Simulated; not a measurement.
Input:

Input:
```yaml
crystal:
  lattice:
    - [4.307200377, 0.0, 0.0]
    - [0.0, 4.307200377, 0.0]
    - [0.0, 0.0, 4.307200377]
  atoms:
    - { symbol: Cd, position: [0.0, 0.5, 0.5] }
    - { symbol: Cd, position: [0.5, 0.0, 0.5] }
    - { symbol: Cd, position: [0.5, 0.5, 0.0] }
    - { symbol: Nb, position: [0.0, 0.0, 0.0] }
kpoints:
  mp_grid: { grid: [10, 10, 10] }
  band_path:
    path:
      - [[0.0, 0.0, 0.0], [0.0, 0.5, 0.0], [0.5, 0.5, 0.0], [0.0, 0.0, 0.0], [0.5, 0.5, 0.5], [0.0, 0.5, 0.0]]  # Γ-X-M-Γ-R-X
      - [[0.5, 0.5, 0.5], [0.5, 0.5, 0.0]]  # R-M
    npoints: 18
basis: { xc_grid: 2 }
hamiltonian:
  xc: pbe
  pseudopotentials: { kind: paw }
scf:
  n_extra_bands: 8
  convergence: { dr2_threshold: 0.0000000001 }
  occupations: { method: gaussian, width: 0.1 }
checkpoint: { write: metal.run }
output:
  forces: true
  stress: true
  eigenvalues: true
  cutoff_correction: 700 eV
  dos:
    e_range: [-15.0, 12.0]
    de: 0.05
    nscf_kmesh: { grid: [15, 15, 15] }
    projected: { site_lists: { cell: [Cd, Nb] } }
```

Output (shortened):

```
Pseudopotential: Cd, paw, valence charge 20
Pseudopotential: Nb, paw, valence charge 13
Functional definition: PBE
Crystal: 4 atoms, lattice volume = 79.907 Å³
Basis set: ecut = 420 eV, 1551 PW (Γ), exchange–correlation on 60×60×60 points (8 copies of the dense FFT grid, shifted against one another)
Bands: 45, of which v1, the nominal top of the filled ones, is band 37 counted from 1 (36 counted from 0)
Symmetry: 48 space group operations
Space group: Pm-3m (ITA 221), of the structure as read, at distance tolerance 4.3e-5 Å
k-points: 56 of 1000
SCF iter   1: F=—  HF=-29315.110433 eV  |F-HF|=—  |Δ(HF+E_count)|=         —  Δρ=3.18e-3  dr2=2.17e-2  ethr=1.77e-3  ⟨swp⟩=6.2  Hψ=8663  notcnv=0  defer=12
preconditioner: auto → Kerker (q_TF=auto, 2.687 Å⁻¹)
SCF iter   2: F=—  HF=-29315.108964 eV  |F-HF|=—  |Δ(HF+E_count)|=   1.47e-3  Δρ=1.12e-3  dr2=2.33e-3  ethr=2.97e-5  ⟨swp⟩=1.8  Hψ=3089  notcnv=0  defer=14
SCF iter   3: F=—  HF=-29315.108698 eV  |F-HF|=—  |Δ(HF+E_count)|=   2.66e-4  Δρ=4.52e-4  dr2=2.66e-4  ethr=3.19e-6  ⟨swp⟩=1.8  Hψ=2517  notcnv=0  defer=14
SCF iter   4: F=—  HF=-29315.108639 eV  |F-HF|=—  |Δ(HF+E_count)|=   5.87e-5  Δρ=1.06e-4  dr2=2.52e-5  ethr=3.65e-7  ⟨swp⟩=2.0  Hψ=3704  notcnv=0  defer=14
SCF iter   5: F=—  HF=-29315.108657 eV  |F-HF|=—  |Δ(HF+E_count)|=   1.72e-5  Δρ=4.76e-5  dr2=2.09e-6  ethr=3.45e-8  ⟨swp⟩=2.0  Hψ=2820  notcnv=0  defer=14
SCF iter   6: F=—  HF=-29315.108654 eV  |F-HF|=—  |Δ(HF+E_count)|=   2.44e-6  Δρ=1.66e-5  dr2=3.42e-7  ethr=2.87e-9  ⟨swp⟩=2.0  Hψ=3805  notcnv=0  defer=14
SCF iter   7: F=—  HF=-29315.108654 eV  |F-HF|=—  |Δ(HF+E_count)|=   2.21e-8  Δρ=5.66e-6  dr2=1.99e-8  ethr=4.68e-10  ⟨swp⟩=2.0  Hψ=3532  notcnv=0  defer=14
SCF iter   8: F=—  HF=-29315.108654 eV  |F-HF|=—  |Δ(HF+E_count)|=  1.49e-10  Δρ=9.15e-7  dr2=6.44e-10  ethr=2.72e-11  ⟨swp⟩=2.0  Hψ=4077  notcnv=0  defer=14
SCF iter   9: F=-29315.108654 eV  HF=-29315.108654 eV  |F-HF|=1.09e-11  |Δ(HF+E_count)|=  2.44e-10  Δρ=1.51e-7  dr2=1.46e-11  ethr=1.00e-12  ⟨swp⟩=8.4  Hψ=9988  notcnv=0
SCF 1 converged in 9 iterations: F = -29315.108654 eV  dr2 = 1.46e-11
NSCF: frozen V_eff on 110 k-points
NSCF: frozen V_eff on 120 k-points
SCF converged after 9 iterations
Free energy (F): -29315.108654 eV
Harris-Foulkes:  -29315.108654 eV  (|F-HF|=1.09e-11)
Internal energy: -29315.101236 eV  (E = F + TS)
E sigma→0 (E₀):  -29315.104945 eV
Entropy (-TS):   -0.007418 eV (-1.855 meV/atom)
Estimated correction to a cutoff of 700 eV: -0.006506 eV
Fermi energy:    15.652107 eV
--- Per-component energies (eV) ---
  E_band       = -1189.671254
  E_kinetic    = 1905.633856
  E_local      = -9413.139443  (includes V_loc(G=0)·N_el)
  E_nonlocal   = 215.411092
  E_hartree    = 4349.593515
  E_xc         = -707.011960
  E_vxc        = -879.773146  (∫ρ·V_xc dr)
  E_paw        = -15316.770930  (= ΣΔE_a)
  E_vpaw       = -1716.990721  (= ΣTr[D̂ρ^β])
  E_aug_tail   = 0.000049  (compensation charges beyond the density's cutoff)
  E_ewald      = -10348.817416
  E_smearing   = -0.007418  (= −TS)
  E_closure    =  0.000000  (closes the sum)
  Σ components = -29315.108654   (vs F -29315.108654, Δ=0.00e0)
  [band-id]    e_kinetic+e_local+e_nonlocal+2·e_hartree+e_vxc+e_vpaw+e_augmentation_tail = -1189.671282   (vs E_band -1189.671254, Δ=-2.84e-5)
--- Forces (eV/Å), atoms counted from 1 ---
  atom   1  Cd     0.00000000     0.00000000     0.00000000
  atom   2  Cd     0.00000000     0.00000000     0.00000000
  atom   3  Cd     0.00000000     0.00000000     0.00000000
  atom   4  Nb     0.00000000     0.00000000     0.00000000
  max |Σ_I F_I| component: 0.0 eV/Å
--- Stress (GPa, compression-positive) ---
       -0.000034       0.000000       0.000000
        0.000000      -0.000034       0.000000
        0.000000       0.000000      -0.000034
  P = ⅓ Tr σ =  0.0000 GPa ( 0.000 kbar)
--- Band table (eV; the first three rows and the last of 56) ---
  k-point 0: bands = ["-86.7829", "-86.7787", "-86.7787", "-47.8673", "-47.8673", "-47.8673", "-47.8052", "-47.8052", "-47.8052", "-47.8041", "-47.8041", "-47.8041", "-39.3079", "-15.3596", "-15.3596", "-15.3596", "6.2468", "6.4381", "6.4381", "6.4381", …
  k-point 1: bands = ["-86.7828", "-86.7788", "-86.7787", "-47.8670", "-47.8670", "-47.8668", "-47.8053", "-47.8053", "-47.8052", "-47.8046", "-47.8043", "-47.8043", "-39.3079", "-15.3612", "-15.3597", "-15.3597", "6.2786", "6.4502", "6.4682", "6.4682", …
  k-point 2: bands = ["-86.7826", "-86.7790", "-86.7787", "-47.8664", "-47.8664", "-47.8656", "-47.8059", "-47.8057", "-47.8057", "-47.8052", "-47.8045", "-47.8045", "-39.3077", "-15.3654", "-15.3598", "-15.3598", "6.3677", "6.4835", "6.5568", "6.5568", …
  k-point 55: bands = ["-86.7801", "-86.7801", "-86.7801", "-47.8909", "-47.8477", "-47.8477", "-47.8219", "-47.8219", "-47.8219", "-47.7930", "-47.7930", "-47.7930", "-39.3068", "-15.3706", "-15.3706", "-15.3706", "6.5433", "6.5755", "6.5755", "6.5755", …
```

Cost: around 28 core-seconds (rough) on shared cores.

The workflow started from an entry of the Crystallography Open Database (COD). Whether it is the stable phase at ambient conditions was not checked. The cell was relaxed with PBE under the symmetry of its start; its stability against distortions is not shown here. No spin polarisation was allowed. Spin–orbit coupling is left out wherever it is not named.

Potentials: the later of the program's two PAW sets.

The program is a plane-wave DFT code.
